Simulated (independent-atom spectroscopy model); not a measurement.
Simulated survey. Each area is atoms × Dirac-Hartree-Slater cross section × dipole angular factor (unpolarised light) × TPP-2M mean free path, with flat transmission and tabulated elemental binding energies, so there are no chemical shifts. The TPP-2M gap parameter is set to 0, which shortens the paths if the solid is an insulator. At this photon energy non-dipole terms are ignored and TPP-2M is extrapolated. Listed are full shells bound by more than 14 eV, with kinetic energy above 150 eV and area above 1 % of the strongest (a doublet is listed only if both partners pass the cuts on binding and kinetic energy, and then whole if its stronger partner passes 1 %); Auger lines and the 2s levels of N, O and F are left out, and shallow levels are bands in real solids. Conditions: photon energy 2984.3 eV, 60° between source and analyser; density 6.002 g/cm³.

Q: Every element of the compound shows at least one peak. Which elements are present, and in what ratio?

```
binding energy (eV)  relative intensity
               22.3                 5.6
               37.4                 2.1
              115.1                35.6
              162.5                 1.6
              163.6                0.83
              217.6                24.5
              230.9                 4.3
              236.3                12.8
              304.5                11.2
              532.0                11.0
              928.8               100.0
              948.3                70.4
             1242.0                79.9
             1337.0                38.8
             1511.0                27.0
             2472.0                20.2
```

In this model the signal per atom, relative to the largest, is 1.00 for the peak at 928.8, 0.405 for the peak at 2472.0, 0.110 for the peak at 532.0.

A: Pr₂SO₂. Assignments: 22.3 Pr 5p, 37.4 Pr 5s, 115.1 Pr 4d, 162.5 S 2p3/2, 163.6 S 2p1/2, 217.6 Pr 4p3/2, 230.9 S 2s, 236.3 Pr 4p1/2, 304.5 Pr 4s, 532.0 O 1s, 928.8 Pr 3d5/2, 948.3 Pr 3d3/2, 1242.0 Pr 3p3/2, 1337.0 Pr 3p1/2, 1511.0 Pr 3s, 2472.0 S 1s. Intensity over signal per atom gives Pr 100.0/1.00 ≈ 100, S 20.2/0.405 ≈ 50, O 11.0/0.110 ≈ 100, in the ratio 2 : 1 : 2.
